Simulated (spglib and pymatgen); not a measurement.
LaSF: tetragonal, a = 4.0487 Å, b = 4.0487 Å, c = 6.9628 Å, α = 90.00°, β = 90.00°, γ = 90.00°.

Q: Give the spacings of the planes (0 3 -2) and (-2 3 -1) and the angle between them.

A: d(0 3 -2) = 1.258 Å, d(-2 3 -1) = 1.109 Å, angle between normals 34.6°; both lie in the zone [346].

Q: Compute d for (3 1 -1) and (1 -2 3) and their interplanar angle.

A: d(3 1 -1) = 1.259 Å, d(1 -2 3) = 1.428 Å, angle between normals 90.1°; both lie in the zone [1 -10 -7].

Q: Compute d for (1 3 -2) and (223) and their interplanar angle.

A: d(1 3 -2) = 1.202 Å, d(223) = 1.218 Å, angle between normals 57.8°; both lie in the zone [13 -7 -4].

Coordinates from mp-5394 of the Materials Project (computed, not measured). Worked out with spglib and pymatgen to 0.01 Å.
